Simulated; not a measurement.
Nb₂O₅:
```yaml
crystal:
  lattice:
    - [6.39345, 2.44321, 0.00000]
    - [-6.39345, 2.44321, 0.00000]
    - [-1.37614, 0.00000, 5.37844]
  atoms:
    - { symbol: Nb, position: [0.10079, 0.38207, 0.24536] }
    - { symbol: Nb, position: [0.89921, 0.61793, 0.75464] }
    - { symbol: Nb, position: [0.38207, 0.10079, 0.25464] }
    - { symbol: Nb, position: [0.61793, 0.89921, 0.74536] }
    - { symbol: O, position: [0.13524, 0.72400, 0.12801] }
    - { symbol: O, position: [0.86476, 0.27600, 0.87199] }
    - { symbol: O, position: [0.72400, 0.13524, 0.37199] }
    - { symbol: O, position: [0.27600, 0.86476, 0.62801] }
    - { symbol: O, position: [0.89422, 0.89422, 0.75000] }
    - { symbol: O, position: [0.10578, 0.10578, 0.25000] }
    - { symbol: O, position: [0.55872, 0.33729, 0.97665] }
    - { symbol: O, position: [0.44128, 0.66271, 0.02335] }
    - { symbol: O, position: [0.33729, 0.55872, 0.52335] }
    - { symbol: O, position: [0.66271, 0.44128, 0.47665] }
```

Relaxed with PBEsol.

Q: Which orbitals make up the states near the band edges in PBEsol (plane waves, PAW)?

A: Top 1 eV of the valence band: O 2p 94 %. Bottom 1 eV of the conduction band: Nb 4d 81 %, O 2p 16 %. Projections are on Löwdin-orthogonalised atomic valence shells; empty p or d shells of many metals are not among them.

Q: Tabulate the density of states.

A: States/eV per cell of 14 atoms, in 0.25 eV bins, energy from the valence-band maximum.

```
E (eV)  total   O 2p  Nb 4d  O 2s
------  -----  -----  -----  ----
-5.45    0.00   0.00   0.00  0.00
-5.20    9.52   5.90   3.24  0.02
-4.95   13.90   8.62   4.81  0.05
-4.70   10.45   6.66   3.36  0.06
-4.45    8.96   5.90   2.61  0.10
-4.20   10.50   7.06   2.90  0.14
-3.95    8.71   6.02   2.18  0.15
-3.70   10.70   7.53   2.54  0.21
-3.45   11.67   8.38   2.64  0.20
-3.20    9.18   6.73   1.98  0.15
-2.95    9.47   7.09   1.95  0.14
-2.70   10.83   8.29   2.04  0.17
-2.45   10.44   8.23   1.72  0.16
-2.20   11.90   9.70   1.65  0.17
-1.95   13.08  10.83   1.70  0.15
-1.70   15.91  13.51   1.80  0.14
-1.45   12.95  11.24   1.25  0.10
-1.20   13.66  12.23   1.04  0.07
-0.95   13.33  12.26   0.74  0.06
-0.70   14.19  13.24   0.67  0.04
-0.45   15.19  14.43   0.53  0.03
-0.20    4.95   4.76   0.13  0.01
0.05     0.51   0.49   0.01  0.00
0.30     0.00   0.00   0.00  0.00
0.55     0.00   0.00   0.00  0.00
0.80     0.00   0.00   0.00  0.00
1.05     0.00   0.00   0.00  0.00
1.30     0.00   0.00   0.00  0.00
1.55     0.00   0.00   0.00  0.00
1.80     0.00   0.00   0.00  0.00
2.05     0.00   0.00   0.00  0.00
2.30     0.00   0.00   0.00  0.00
2.55     0.19   0.02   0.17  0.00
2.80     5.15   0.64   4.35  0.06
3.05     7.24   1.04   6.01  0.06
3.30     5.23   0.91   4.16  0.04
3.55     6.99   1.44   5.28  0.06
3.80     9.35   2.26   6.66  0.09
4.05     8.07   2.06   5.65  0.07
4.30     6.99   1.87   4.81  0.06
4.55     8.17   2.31   5.46  0.08
4.80     9.84   2.86   6.38  0.13
5.05     8.45   2.55   5.25  0.11
5.30     9.95   3.11   5.98  0.14
5.55     9.45   3.06   5.55  0.14
5.80     0.93   0.31   0.50  0.02
6.05     0.08   0.01   0.05  0.01
6.30     2.03   0.22   1.30  0.34
6.55     4.64   0.59   2.94  0.73
6.80     4.91   0.73   3.02  0.74
7.05     4.82   0.80   2.86  0.70
7.30     2.78   0.52   1.58  0.38
```

Space group C2/c. The workflow started from a Materials Project entry (that database holds measured and hypothetical structures alike); the Crystallography Open Database files this formula in space group No. 15, but the cells were not matched. Whether it is the stable phase at ambient conditions was not checked. The cell was relaxed with PBEsol under the symmetry of its start; its stability against distortions is not shown here. The run is not spin-polarised. Scalar-relativistic: spin–orbit coupling is off unless named, which matters more the heavier the elements.

Potentials: the later of the program's two PAW sets.
